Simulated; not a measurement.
**ThPb3: reading a single point**

```
Pb Th
1.0
     4.81693    0.00000    0.00000
     0.00000    4.81693    0.00000
     0.00000    0.00000    4.81693
Pb Th
3 1
Cartesian
  0.0000 2.4085 2.4085
  2.4085 0.0000 2.4085
  2.4085 2.4085 0.0000
  0.0000 0.0000 0.0000
```

The numbers come from plane-wave PAW DFT: r2SCAN, no spin polarisation, 500 eV, 7×7×7 Γ-centred k points, gaussian occupations (width 0.0191 eV). Nothing was relaxed.

Q: What do density and ELF say about some of the short contacts?

A: Pb–Pb at 3.41 Å: least valence density 0.15 e/Å³ and ELF 0.26 there. Pb–Th at 3.41 Å: least valence density 0.17 e/Å³ and ELF 0.25 there. These are pseudo-fields; inside the PAW spheres they differ from the all-electron ones.

Q: Is there a gap?

A: It is a metal, with about 3.3 states/eV a cell as the mean within 0.25 eV of the Fermi level, mostly Pb p (44 %), Th f (27 %) and Th d (19 %).

Q: Give the Bader charges.

A: Bader charges in e: Th +1.54, Pb -0.51. In the mean Th gives up most and Pb takes most.

Q: What does the stress say?

A: The pressure is 3.3 GPa (compression positive), so with the atoms held at these fractions the cell would first expand.

Origin: a database entry at a rescaled volume.

The run behind this (4 atoms in its input) needed 43 s (wall time) on one thread (processor not recorded). The program was a development build.
